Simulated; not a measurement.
One stationary structure of TiAu. These are PBEsol (plane waves to 420 eV, PAW, scalar-relativistic) values and carry that method's errors.

```xyz
4
Lattice="3.3066 0.0000 0.0000 0.0000 3.3066 0.0000 0.0000 0.0000 6.0106" Properties=species:S:1:pos:R:3 pbc="T T T"
Ti     1.6533     0.0000     0.8146
Ti     0.0000     1.6533     5.1959
Au     1.6533     0.0000     3.8401
Au     0.0000     1.6533     2.1705
```

Question: Determine the symmetry and give the standard cell with its independent sites.

Answer: Space group P4/nmm, origin choice 1 (No. 129); a = b = 3.307 Å, c = 6.011 Å, α = β = γ = 90.00°

| atom | site | symmetry | x | y | z |
|---|---|---|---|---|---|
| Ti | 2c | 4mm | 0.5000 | 0.0000 | 0.1355 |
| Au | 2c | 4mm | 0.0000 | 0.5000 | 0.3611 |

This is the AFLOW prototype AB_tP4_129_c_c (B11, as in TiCu).

Question: Give the shortest distances between elements (the closest pairs, up to four, under 3.6 Å).

Answer: Au–Ti 2.70 Å; Ti–Ti 2.85 Å; Au–Au 2.87 Å.

| Quantity | Result |
|---|---|
| Volume per atom | 16.43 Å³ |
| Band gap | no gap (metallic) |
| Density of states at the Fermi level | about 0.52 states/eV/atom (0.05 eV Fermi–Dirac broadening, 14×14×8 k-mesh) |

The calculation was run without spin polarisation, so it doesn't show whether this structure is magnetic.

It was reached from a disturbed copy of a P6₃mc (No. 186) cell, against which it lies -0.55 eV/atom.

The first start was generated by placing the elements on the sites of a structure type. Materials Project lists a structure of TiAu in the same space group, P4/nmm (No. 129); the sites were not compared with it, nor with measured phases.
